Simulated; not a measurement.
# Computed map of one atom of the cell: Mg2Ge (anti-fluorite)

Relaxed Mg₂Ge (anti-fluorite):

```
Mg2Ge
1.0
    0.00000     3.21062     3.21062
    3.21062     0.00000     3.21062
    3.21062     3.21062     0.00000
Ge Mg
1 2
Direct
  0.00000   0.00000   0.00000
  0.25000   0.25000   0.25000
  0.75000   0.75000   0.75000
```

Two-dimensional scan of atom 3 (Mg, nearest neighbour Ge at 2.780 Å; its periodic images, 4.5 Å or more away, move with it): u runs along (1.000, 0.000, 0.000), v along (0.000, 0.000, 1.000) (Cartesian). Cell and other atoms are fixed.

All values below come from PBE (plane waves to 420 eV, PAW, scalar-relativistic). k mesh 7×7×7 (Γ-centred), Fermi-Dirac smearing 0.05 eV. Energies are smeared free energies. Stress and pressure are positive under compression. Points where atoms come too close for the PAW data are left out (x in tables, blank in figures). As the smearing reaches across the gap at some points, energies and forces of such displacements shift with the k mesh and the smearing. Mg2Ge was relaxed with its symmetry unable to fall. The zero of ΔE is the undisplaced structure. Axes are in Å.

ΔE (eV/cell), with u across and v down:

```csv
v \ u,-0.920,-0.613,-0.307,0.000,0.307,0.613,0.920
-0.920,x,3.091,2.197,1.909,2.197,3.091,x
-0.613,3.091,1.769,1.018,0.777,1.018,1.769,3.091
-0.307,2.197,1.018,0.385,0.185,0.385,1.018,2.197
0.000,1.909,0.777,0.185,0.000,0.185,0.777,1.909
0.307,2.197,1.018,0.385,0.185,0.385,1.018,2.197
0.613,3.091,1.769,1.018,0.777,1.018,1.769,3.091
0.920,x,3.091,2.197,1.909,2.197,3.091,x
```

P (GPa), with u across and v down:

```
v \ u   -0.920  -0.613  -0.307  0.000  0.307  0.613  0.920
------  ------  ------  ------  -----  -----  -----  -----
-0.920       x    15.0    10.6    9.0   10.6   15.0      x
-0.613    15.0     9.2     5.4    4.1    5.4    9.2   15.0
-0.307    10.6     5.4     2.1    1.0    2.1    5.4   10.6
0.000      9.0     4.1     1.0    0.0    1.0    4.1    9.0
0.307     10.6     5.4     2.1    1.0    2.1    5.4   10.6
0.613     15.0     9.2     5.4    4.1    5.4    9.2   15.0
0.920        x    15.0    10.6    9.0   10.6   15.0      x
```

Read from the data:

- Principal force constants in the plane (five-point differences of the forces) = 3.9 eV/Å², isotropic
- Centre of the map = a minimum
- Lowest place on the grid = u = 0.000 Å, v = 0.000 Å (0 meV/cell)

The 49 points together took roughly 7 core-minutes.

(For displaced atoms, the force is minus the slope of the energy, and its curvature is a force constant, which sets phonon frequencies.)
